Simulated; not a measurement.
One crystal and one scan (scan of one atom of the cell) at two levels, PBE (plane waves to 420 eV, PAW, scalar-relativistic) and PBEsol (plane waves to 420 eV, PAW, scalar-relativistic), each from its own relaxed cell and on its own mesh. The cell shown is that of PBE.

Starting cell, TiSi₂ (C54 type, space group Fddd):

```xyz
6
Lattice="0.0000 4.1324 4.2824 2.4031 0.0000 4.2824 2.4031 4.1324 0.0000" Properties=species:S:1:pos:R:3 pbc="T T T"
Si     2.4031     5.4797     4.2824
Si     2.4031     2.7851     4.2824
Si     3.6047     4.8514     6.4236
Si     3.6047     7.5459     6.4236
Ti     0.0000     0.0000     0.0000
Ti     1.2016     2.0662     2.1412
```

In this cell atom 6 (Ti, nearest neighbour Si at 2.558 Å; its periodic images, 4.8 Å or more away, move with it) is moved by s along Cartesian z, unit vector (0.000, 0.000, 1.000); all other atoms and the cell stay fixed.

The energy includes the smearing's −TS. The PAW data are the program's earlier set. TiSi2 is run without spin polarisation. TiSi2 was relaxed with its symmetry unable to fall. With partly filled bands, energies and forces of such displacements shift with the k mesh and the smearing. Both scans cover s from -0.510 to 0.510 Å.

ΔE (meV/cell), each from the undisplaced structure of its own level:

| s (Å) | PBE | PBEsol |
|---|---|---|
| -0.510 | 2137 | 2288 |
| -0.408 | 1304 | withheld |
| -0.306 | 705 | 755 |
| -0.204 | 304 | 326 |
| -0.102 | 75 | 80 |
| 0.000 | 0 | 0 |
| 0.102 | 75 | 80 |
| 0.204 | 304 | 326 |
| 0.306 | 705 | 755 |
| 0.408 | 1304 | withheld |
| 0.510 | 2137 | 2288 |

Question: Estimate the PBEsol value at 0.408 from the PBE value there and the ratio of the two levels in the two nearest given rows on that side of the minimum.

Answer: At 0.306 and 0.510 the ratio PBEsol/PBE averages 1.071, which gives 1.071 × 1304 = 1397 meV/cell. The calculation gives 1398 meV/cell, +7.2 % against PBE.

(For displaced atoms, the force is minus the slope of the energy, and its curvature is a force constant, which sets phonon frequencies.)
